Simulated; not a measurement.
A starting guess for ScIr₃:

```yaml
crystal:
  lattice:
    - [-1.97731, 1.97731, 4.40435]
    - [1.97731, -1.97731, 4.40435]
    - [1.97731, 1.97731, -4.40435]
  atoms:
    - { symbol: Ir, position: [0.50000, 0.50000, 0.00000] }
    - { symbol: Ir, position: [0.75000, 0.25000, 0.50000] }
    - { symbol: Ir, position: [0.25000, 0.75000, 0.50000] }
    - { symbol: Sc, position: [0.00000, 0.00000, 0.00000] }
```

What pressure does the unnamed program at the PBE level (PAW) find here?

-19.0 GPa.

Cell and atoms are relaxed under the start's symmetry. What changes?

The volume shrinks by 10.5 % and the energy changes by -190 meV/atom; space group I4/mmm. Structure at the end of this first relaxation, on a 12 × 12 × 12 k-mesh:
```yaml
crystal:
  lattice:
    - [-1.97584, 1.97584, 3.94789]
    - [1.97584, -1.97584, 3.94789]
    - [1.97584, 1.97584, -3.94789]
  atoms:
    - { symbol: Ir, position: [0.50000, 0.50000, 0.00000] }
    - { symbol: Ir, position: [0.75000, 0.25000, 0.50000] }
    - { symbol: Ir, position: [0.25000, 0.75000, 0.50000] }
    - { symbol: Sc, position: [0.00000, 0.00000, 0.00000] }
```

A made-up cell: these elements were put on the sites of a structure type; neither database checked (COD, Materials Project) lists it. Whether it is the stable phase at ambient conditions was not checked. The PBE relaxation kept the symmetry of its start; whether a distortion lowers the energy is not shown. No spin polarisation was allowed. Spin–orbit coupling is left out wherever it is not named.

Potentials: the earlier of the program's two PAW sets.
